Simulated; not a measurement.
A starting guess for MoIr:

```yaml
crystal:
  lattice:
    - [2.73145, 0.00000, 0.00000]
    - [0.00000, 2.73145, 0.00000]
    - [0.00000, 0.00000, 3.78559]
  atoms:
    - { symbol: Ir, position: [0.00000, 0.00000, 0.00000] }
    - { symbol: Mo, position: [0.50000, 0.50000, 0.50000] }
```

Q: What pressure does the unnamed program at the PBEsol level (PAW) find here?

A: 10.9 GPa.

Q: Cell and atoms are relaxed under the start's symmetry. What changes?

A: The volume grows by 2.9 % and the energy changes by -20 meV/atom; space group P4/mmm. Structure at the end of this first relaxation, on a coarse k-mesh:
```yaml
crystal:
  lattice:
    - [2.73597, 0.00000, 0.00000]
    - [0.00000, 2.73597, 0.00000]
    - [0.00000, 0.00000, 3.88438]
  atoms:
    - { symbol: Ir, position: [0.00000, 0.00000, 0.00000] }
    - { symbol: Mo, position: [0.50000, 0.50000, 0.50000] }
```

The start of the workflow was typed in or built on a structure type; neither database checked (COD, Materials Project) lists it. COD files the formula under space group No. 51. Whether it is the stable phase at ambient conditions was not checked. The cell was relaxed with PBEsol under the symmetry of its start; its stability against distortions is not shown here. No spin polarisation was allowed. Spin–orbit coupling is left out wherever it is not named.

Potentials: the later of the program's two PAW sets.
